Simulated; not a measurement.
Ti₃AlC:
```cif
data_CAlTi3
_chemical_formula_sum 'Ti3 Al1 C1'
_space_group_name_H-M_alt 'P 1'
_space_group_IT_number 1
_cell_length_a 4.16679
_cell_length_b 4.16679
_cell_length_c 4.16679
_cell_angle_alpha 90.000
_cell_angle_beta 90.000
_cell_angle_gamma 90.000
loop_
_space_group_symop_operation_xyz
  'x, y, z'
loop_
_atom_site_label
_atom_site_type_symbol
_atom_site_fract_x
_atom_site_fract_y
_atom_site_fract_z
_atom_site_occupancy
Ti1 Ti 0.50000 0.50000 0.00000 1
Ti2 Ti 0.00000 0.50000 0.50000 1
Ti3 Ti 0.50000 0.00000 0.50000 1
Al1 Al 0.00000 0.00000 0.00000 1
C1 C 0.50000 0.50000 0.50000 1
```

This is the r²SCAN-relaxed structure.

Q: All from r²SCAN (plane waves, PAW), unless another level is named. Predict the electronic character.

A: metallic (no gap).

Q: Next, the formation energy from the elements (no fitted shifts)?

A: -64 kJ/mol of atoms.

Q: Next, the density of states at the Fermi level?

A: 0.53 states/eV per atom (mean over ±0.08 eV).

Space group Pm-3m (anti-perovskite). The workflow started from a Materials Project entry (that database holds measured and hypothetical structures alike); the Crystallography Open Database copy checked does not list it. Its standing as an ambient phase is unchecked. The cell was relaxed with r²SCAN under the symmetry of its start; whether a distortion lowers the energy is not shown. No spin polarisation was allowed. The references are the lowest solids computed at this level, not always the standard phases.

Potentials: the later of the program's two PAW sets.
